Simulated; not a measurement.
HfS2 (rutile, space group No. 136) at seven volumes, plane-wave PAW PBE, shape and atoms relaxed at each. One row is withheld.

| V (Å³/atom) | P (GPa) | gap on the k-mesh (eV) |
|---|---|---|
| 20.842 | 10.38 | 0.19 |
| 21.529 | 6.34 | 0.28 |
| 22.217 | ? | ? |
| 22.904 | 0.01 | 0.45 |
| 23.591 | -2.42 | 0.53 |
| 24.278 | -4.40 | 0.62 |
| 24.965 | -6.00 | 0.70 |

**Question.** Fit the shown pressures and predict the withheld one.

**Answer.** P = (3/2)B₀(x^(7/2) − x^(5/2))[1 + (3/4)(B′ − 4)(x − 1)] with x = (V₀/V)^(2/3). Least squares on the six rows gives V₀ = 22.904 Å³/atom, B₀ = 86.9 GPa, B′ = 5.03. At V = 22.217, x = 1.0205 and P = 2.86 GPa. The run itself gave 2.90 GPa.

**Question.** Do the same for the gap.

**Answer.** A parabola in y = ln(V/V₀) gives E_g = 0.45 + (2.8)y + (1)y² eV; at y = -0.0305 that is 0.36 eV. The run gave 0.37 eV.

Space group P4_2/mnm (rutile). A made-up cell: these elements were put on the sites of a structure type; neither database checked (COD, Materials Project) lists it. Its standing as an ambient phase is unchecked. The PBE relaxation kept the symmetry of its start; its stability against distortions is not shown here. No spin polarisation was allowed. Spin–orbit coupling is left out wherever it is not named.

Potentials: the later of the program's two PAW sets.
